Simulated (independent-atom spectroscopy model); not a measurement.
Model calculation of the refractive index n = 1 − δ + i β from Henke atomic scattering factors, independent atoms; the tables cover 30 eV to 30 keV.

The intended calculation: Er₂S₂O, density 7.398 g/cm³, photon energy 1253.6 eV.

Problem. This was typed. What does the program do?

```yaml
formula: Er2S2O
density: 7.398   # g/cm3
photon_energy: 1.2536   # eV
```

Solution. It refuses the input: photon energy outside the tables. The energy was typed in keV where eV is read. The sound input gives δ = 4.874e-04 and β = 1.065e-04.
